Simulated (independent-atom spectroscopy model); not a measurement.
# K₂FeP₂S₆: electron backscattering and penetration

Material: K₂FeP₂S₆, density 2.27 g/cm³ (from a DFT-relaxed cell). Monte Carlo simulation with 6000 electron tracks, free-atom Dirac elastic cross sections and the Joy-Luo stopping power; no straggling, secondaries or channelling.

Beam tilt 0° from the normal.

```csv
beam (keV),backscatter coefficient,mean exit energy / beam energy,depth holding 99 % of tracks (nm),median deposition depth (nm),radius holding 90 % of exits (nm)
5,0.22,0.64,380,130,220
7,0.21,0.65,650,220,370
10,0.21,0.64,1200,410,710
```

Run: 0.97 s of CPU time on 1 thread of Intel(R) Xeon(R) Processor @ 2.60GHz (shared host), peak memory 0.87 GiB.
